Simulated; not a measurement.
## Cm2Si in the antifluorite structure

Computed with an electronic-structure code (plane waves, PAW, 420 eV cutoff): PBE, scalar-relativistic, collinear spin, Γ-centred 8×8×8 mesh, 0.05 eV Gaussian smearing. The datasets are the program's generated set soft_2.

```yaml
crystal:
  lattice:
    - [0.00000, 3.46954, 3.46954]
    - [3.46954, 0.00000, 3.46954]
    - [3.46954, 3.46954, 0.00000]
  atoms:
    - { symbol: Cm, position: [0.25000, 0.25000, 0.25000] }
    - { symbol: Cm, position: [0.75000, 0.75000, 0.75000] }
    - { symbol: Si, position: [0.00000, 0.00000, 0.00000] }
```

The cell came from substitution into a structure type; whether the compound takes it is for experiment to say.

Magnetic state: ferromagnetic, site spin moments Cm 6.89; Si -0.05 μB.

Q: Which orbitals carry the states at the Fermi level, and how many states are there?

A: Within 0.1 eV of it: Cm 6d 63 %, Cm 5f 28 % (shares among the projected shells). The density of states at the Fermi level is about 2.5 states/eV per cell, averaged over 0.3 eV.

Density of states (tetrahedra, averaged over 0.4 eV; states/eV per cell of 3 atoms; energy in eV from the Fermi level; projections on Löwdin-orthogonalised atomic orbitals, summed over sites):

```csv
E,total,Cm 5f up,Cm 5f down,Cm 6d up,Cm 6d down,Si 3p
-7.65,0.9,0.0,0.0,0.1,0.0,0.0
-7.25,2.5,0.0,0.0,0.5,0.2,0.0
-6.85,1.1,0.0,0.0,0.0,0.3,0.0
-6.45,0.0,0.0,0.0,0.0,0.0,0.0
-6.05,0.0,0.0,0.0,0.0,0.0,0.0
-5.65,0.0,0.0,0.0,0.0,0.0,0.0
-5.25,0.0,0.0,0.0,0.0,0.0,0.0
-4.85,0.0,0.0,0.0,0.0,0.0,0.0
-4.45,0.2,0.0,0.0,0.1,0.0,0.1
-4.05,0.9,0.2,0.0,0.3,0.0,0.3
-3.65,3.5,2.2,0.0,0.3,0.1,0.6
-3.25,25.0,23.3,0.0,0.5,0.2,0.6
-2.85,10.0,7.9,0.0,0.3,0.4,0.8
-2.45,1.1,0.2,0.0,0.2,0.2,0.4
-2.05,2.9,0.3,0.1,0.6,0.5,1.1
-1.65,3.4,0.2,0.2,0.6,0.7,1.5
-1.25,2.7,0.1,0.2,0.8,0.3,1.1
-0.85,1.6,0.0,0.0,1.0,0.0,0.4
-0.45,1.8,0.0,0.1,1.3,0.2,0.1
-0.05,2.7,0.0,0.6,0.9,0.8,0.1
0.35,8.0,0.0,5.2,1.1,1.0,0.2
0.75,20.4,0.0,18.1,0.8,0.9,0.2
1.15,10.1,0.0,8.1,0.5,0.9,0.3
1.55,2.7,0.0,0.6,0.9,0.7,0.1
1.95,3.0,0.0,0.3,1.1,1.0,0.2
2.35,3.2,0.0,0.2,1.7,0.7,0.2
2.75,2.7,0.0,0.2,1.0,0.7,0.2
3.15,3.8,0.0,0.2,1.6,1.0,0.2
3.55,3.3,0.0,0.1,0.9,1.5,0.2
3.95,2.5,0.0,0.1,0.8,1.0,0.1
4.35,2.8,0.0,0.1,0.6,1.3,0.1
4.75,2.9,0.0,0.1,0.6,1.2,0.2
5.15,2.2,0.0,0.0,0.5,0.8,0.2
5.55,2.0,0.0,0.0,0.5,0.6,0.2
5.95,2.3,0.0,0.0,0.4,0.7,0.4
```

Without a U the 5f levels of Cm lie too near the Fermi level, so their share of the states there, and what hangs on it, is overstated. No spin–orbit coupling, a notable omission for heavy elements. The run wasn't fully tested for a lower electronic state. Site moments are of spin, integrated over atomic spheres.

The run behind this (3 atoms in its input, 2 SCF iterations) took 29 s of wall time on 2 threads of Arm Neoverse V1, with a peak memory of 0.6 GiB. Command: `dft run input.yaml --threads 2 --pin off --max-ram 3072MiB --backend cpu --events-out ev --progress --plain --runs-dir out`. The host was shared, and the program was a development build.
